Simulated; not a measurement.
An input:

Input:
```yaml
crystal:
  lattice:
    - [6.3173840013, 2.6151597466, 0.0]
    - [-6.3173840013, 2.6151597466, 0.0]
    - [-1.7162077449, 0.0, 11.4867935668]
  atoms:
    - { symbol: Mg, position: [0.039952474, 0.57569075, 0.8525784901] }
    - { symbol: Mg, position: [0.960047526, 0.42430925, 0.1474215099] }
    - { symbol: Mg, position: [0.57569075, 0.039952474, 0.6474215099] }
    - { symbol: Mg, position: [0.42430925, 0.960047526, 0.3525784901] }
    - { symbol: Te, position: [0.1595198833, 0.1595198833, 0.75] }
    - { symbol: Te, position: [0.8404801167, 0.8404801167, 0.25] }
    - { symbol: Te, position: [0.6746611119, 0.9477332848, 0.9433937105] }
    - { symbol: Te, position: [0.3253388881, 0.0522667152, 0.0566062895] }
    - { symbol: Te, position: [0.9477332848, 0.6746611119, 0.5566062895] }
    - { symbol: Te, position: [0.0522667152, 0.3253388881, 0.4433937105] }
    - { symbol: O, position: [0.7280373624, 0.2544747178, 0.9732925841] }
    - { symbol: O, position: [0.2719626376, 0.7455252822, 0.0267074159] }
    - { symbol: O, position: [0.2544747178, 0.7280373624, 0.5267074159] }
    - { symbol: O, position: [0.7455252822, 0.2719626376, 0.4732925841] }
    - { symbol: O, position: [0.0184701254, 0.2473733536, 0.8638591033] }
    - { symbol: O, position: [0.9815298746, 0.7526266464, 0.1361408967] }
    - { symbol: O, position: [0.2473733536, 0.0184701254, 0.6361408967] }
    - { symbol: O, position: [0.7526266464, 0.9815298746, 0.3638591033] }
    - { symbol: O, position: [0.85377048, 0.0146288272, 0.647040102] }
    - { symbol: O, position: [0.14622952, 0.9853711728, 0.352959898] }
    - { symbol: O, position: [0.0146288271, 0.85377048, 0.852959898] }
    - { symbol: O, position: [0.9853711728, 0.14622952, 0.147040102] }
    - { symbol: O, position: [0.4446481359, 0.8452334043, 0.8074601243] }
    - { symbol: O, position: [0.5553518641, 0.1547665957, 0.1925398757] }
    - { symbol: O, position: [0.8452334043, 0.4446481359, 0.6925398757] }
    - { symbol: O, position: [0.1547665957, 0.5553518641, 0.3074601243] }
kpoints:
  mp_grid: { grid: [6, 6, 3] }
hamiltonian:
  xc: r2scan
  pseudopotentials: { kind: paw }
scf:
  occupations: { method: gaussian, width: 0.01 }
relax:
  f_tol: 0.01
  max_steps: 60
  cell: { stress_tol: 0.015 }
output: { eigenvalues: true }
```

### Question
How many symmetry operations and irreducible k-points will the run report?

### Answer
4 operations, 34 of 108 k-points.

### Question
With a cutoff of 500 eV, how many plane waves at Γ?

### Answer
9671.

It took about 12 core-minutes (a rough figure) on shared server cores.

Space group C2/c. The first step of the workflow began from a Materials Project structure, measured or hypothetical; the Crystallography Open Database copy checked does not list it. Its standing as an ambient phase is unchecked. The r²SCAN relaxation kept the symmetry of its start; its stability against distortions is not shown here. Scalar-relativistic: spin–orbit coupling is off unless named, which matters more the heavier the elements.

Potentials: the later of the program's two PAW sets.

The program is a plane-wave DFT code.
